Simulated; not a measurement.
A structure of SnSe relaxed with PBEsol (plane waves to 420 eV, PAW, scalar-relativistic); single points at other levels follow on the same geometry (PAW; PBEsol+SOC at 420 eV on a 14×14×14 k-mesh; spin-orbit coupling only where +SOC is written). Space group Fm-3m (No. 225).

```
CELL_PARAMETERS angstrom
      0.00000     2.97526     2.97526
      2.97526     0.00000     2.97526
      2.97526     2.97526     0.00000
ATOMIC_POSITIONS crystal
  Se 0.50000 0.50000 0.50000
  Sn 0.00000 0.00000 0.00000
```

| level | gap (eV) | kind | conduction minimum |
|---|---|---|---|
| PBEsol | 0.15 | indirect | k = (0, 0.0714, -0.4286) |
| PBEsol+SOC | (withheld) | (withheld) | (withheld) |

### Question
Some entries are withheld; supply them.

### Answer

- PBEsol+SOC, gap (eV): 0.24
- PBEsol+SOC, kind: direct
- PBEsol+SOC, conduction minimum: k = (0, 0.0714, -0.4286)

The shift from spin-orbit coupling is approximate. No spin polarisation in the result.

The run could not lose the symmetry of its start.

The first start was generated by a random draw of sites in a space group. A measured structure of SnSe has the same space group, Fm-3m (No. 225); the sites were not compared with it. Another known form has space group No. 62.
